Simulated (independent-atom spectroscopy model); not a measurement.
Simulated ion backscattering from a thin film (Rutherford cross sections with L'Ecuyer screening, mean atomic weights, no energy loss or resonances); ideal resolution, and atoms about as light as the ion give no peak. Conditions: 3 MeV ⁷Li ions, scattering angle 150°.

Problem. Which composition gives this spectrum?

| energy (keV) | relative intensity |
| --- | --- |
| 2151 | 100.0 |
| 2233 | 87.9 |

In this model the signal per atom, relative to the largest, is 0.759 for the peak at 2151, 1.00 for the peak at 2233.

A. YSe₂
B. Y₂Se
C. Y₂Se₃
D. YSe

Solution. C. Assignments: 2151 Se, 2233 Y. Intensity over signal per atom gives Se 100.0/0.759 ≈ 130, Y 87.9/1.00 ≈ 88, in the ratio 3 : 2.
